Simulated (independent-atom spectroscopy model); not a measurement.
# Mg₂Cr₃GaS₈: photoelectron survey

Material: Mg₂Cr₃GaS₈, density 3.272 g/cm³ (from a DFT-relaxed cell). Peak areas are calculated for a homogeneous solid (computed cross sections, dipole angular factors, TPP-2M paths, tabulated binding energies of the elements, no chemical shifts). The TPP-2M gap parameter is set to 0, which shortens the paths if the solid is an insulator. Listed are full shells bound by more than 14 eV, with kinetic energy above 150 eV and area above 1 % of the strongest (a doublet is listed only if both partners pass the cuts on binding and kinetic energy, and then whole if its stronger partner passes 1 %); Auger lines and the 2s levels of N, O and F are left out, and shallow levels are bands in real solids.

Conditions: photon energy 1486.7 eV, 54.7° between source and analyser.

```csv
binding energy (eV),assignment,relative intensity
18.7,Ga 3d,6.8
42.2,Cr 3p,21.9
49.3,Mg 2p,4.1
74.1,Cr 3s,11.0
88.6,Mg 2s,7.0
100.0,Ga 3p3/2,12.8
103.5,Ga 3p1/2,6.6
159.5,Ga 3s,6.7
162.5,S 2p3/2,51.4
163.6,S 2p1/2,26.3
230.9,S 2s,64.8
574.1,Cr 2p3/2,100.0
583.8,Cr 2p1/2,51.4
696.0,Cr 2s,47.1
1116.4,Ga 2p3/2,48.5
1143.2,Ga 2p1/2,23.8
1299.0,Ga 2s,9.2
1303.0,Mg 1s,33.8
```
